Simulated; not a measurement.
TiNF in space group I4_1md (No. 109; Ti on 4a, N on 4a, F on 4a) at seven volumes, plane-wave PAW r²SCAN, shape and atoms relaxed at each. One row is withheld.

```tsv
V (Å³/atom)	P (GPa)	gap on the k-mesh (eV)
11.267	14.34	2.08
11.638	?	?
12.010	4.21	2.03
12.381	0.00	2.01
12.752	-3.70	1.98
13.124	-6.91	1.96
13.495	-9.66	1.94
```

Q: Fit the shown pressures and predict the withheld one.

A: Third-order Birch–Murnaghan: P = (3/2)B₀(x^(7/2) − x^(5/2))[1 + (3/4)(B′ − 4)(x − 1)] with x = (V₀/V)^(2/3). Least squares on the six rows gives V₀ = 12.381 Å³/atom, B₀ = 130.2 GPa, B′ = 3.35. At V = 11.638, x = 1.0421 and P = 8.93 GPa. The run itself gave 9.00 GPa.

Q: Do the same for the gap.

A: A parabola in y = ln(V/V₀) gives E_g = 2.01 + (-0.8)y + (0)y² eV, coefficients rounded; at y = -0.0619 the unrounded fit gives 2.05 eV. The run gave 2.06 eV.

The first step of the workflow began from a Materials Project structure, measured or hypothetical; the Crystallography Open Database copy checked does not list it. Whether it is the stable phase at ambient conditions was not checked. The cell was relaxed with r²SCAN under the symmetry of its start; whether a distortion lowers the energy is not shown. The run is not spin-polarised.

Potentials: the later of the program's two PAW sets.
